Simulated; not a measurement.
GaP in space group P4/nmm (No. 129; Ga on 2c, P on 2a) at seven volumes, plane-wave PAW PBE, shape and atoms relaxed at each. One row is withheld.

| V (Å³/atom) | P (GPa) |
|---|---|
| 16.923 | 5.14 |
| 17.481 | 2.94 |
| 18.039 | ? |
| 18.597 | 0.00 |
| 19.155 | -1.21 |
| 19.713 | -1.89 |
| 20.271 | -2.34 |

Q: Fit the shown pressures and predict the withheld one.

A: P = (3/2)B₀(x^(7/2) − x^(5/2))[1 + (3/4)(B′ − 4)(x − 1)] with x = (V₀/V)^(2/3). Least squares on the six rows gives V₀ = 18.548 Å³/atom, B₀ = 39.1 GPa, B′ = 8.12. At V = 18.039, x = 1.0187 and P = 1.22 GPa. The run itself gave 1.42 GPa.

A made-up cell: these elements were put on the sites of a structure type; neither database checked (COD, Materials Project) lists it. It is not the phase usual at ambient conditions (space group No. 216). Symmetry was held in the PBE relaxation; whether a distortion lowers the energy is not shown. No dispersion correction was used. Scalar-relativistic: spin–orbit coupling is off unless named, which matters more the heavier the elements.

Potentials: the later of the program's two PAW sets.
